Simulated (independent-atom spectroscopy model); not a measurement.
X-ray reflectivity of HfN / SrTiO₃

Model calculation of the specular X-ray reflectivity by Parratt recursion with Névot-Croce roughness and Henke factors; no beam divergence or background; θ is the grazing angle of incidence, not 2θ. Photon energy 8047.8 eV; layers from the top.

```tsv
layer	density (g/cm³)	thickness (nm)	roughness of its top (nm)
HfN	13.25	19.8	0.83
SrTiO₃	5.12	substrate	0.18
```

(θ (°), log₁₀ R): (0.100, -0.02), (0.150, -0.02), (0.200, -0.03), (0.250, -0.04), (0.300, -0.06), (0.350, -0.08), (0.400, -0.12), (0.450, -0.24), (0.500, -0.96), (0.550, -0.98), (0.600, -1.36), (0.650, -2.17), (0.700, -1.64), (0.750, -1.85), (0.800, -2.90), (0.850, -2.47), (0.900, -2.22), (0.950, -2.58), (1.000, -4.28), (1.050, -2.96), (1.100, -2.73), (1.150, -3.09), (1.200, -4.90), (1.250, -3.49), (1.300, -3.19), (1.350, -3.44), (1.400, -4.39), (1.450, -3.99), (1.500, -3.61), (1.550, -3.73), (1.600, -4.27), (1.650, -4.37), (1.700, -4.00), (1.750, -4.01), (1.800, -4.32), (1.850, -4.54), (1.900, -4.34), (1.950, -4.28), (2.000, -4.45), (2.050, -4.64), (2.100, -4.60), (2.150, -4.54), (2.200, -4.61), (2.250, -4.75), (2.300, -4.79), (2.350, -4.77), (2.400, -4.80), (2.450, -4.88), (2.500, -4.95), (2.550, -4.96)

The reflectivity stays below one half from 0.5° on. Away from its ends the grid shows 9 minima deeper than 0.02 in log₁₀ R, and log₁₀ R is -5.0 at 2.55°.
